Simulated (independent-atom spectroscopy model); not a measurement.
**Microprobe k-ratios of Ce₂InGe₂**

Material: Ce₂InGe₂, density 7.16 g/cm³ (from a cell in the Crystallography Open Database). Simulated microprobe data: single-scattering Monte Carlo (8000 tracks, Dirac elastic cross sections, Joy-Luo stopping), k-ratios against notional pure-element standards, absorption on the way out, no fluorescence or Coster-Kronig feeding. H to Be give no line.

Beam 10 keV at normal incidence, take-off angle 52.5°.

| line | mass share (%) | k-ratio | k / mass fraction | escaping fraction | mean depth (nm) |
| --- | --- | --- | --- | --- | --- |
| Ce Lα | 51.9 | 0.488 | 0.94 | 0.97 | 88 |
| In Lα | 21.3 | 0.209 | 0.98 | 0.93 | 110 |
| Ge Lα | 26.9 | 0.194 | 0.72 | 0.57 | 130 |

Run: 2.4 s of CPU time on 1 thread of Intel(R) Xeon(R) Processor @ 2.60GHz (shared host), peak memory 0.87 GiB. The time includes the standards where they had not yet been cached.
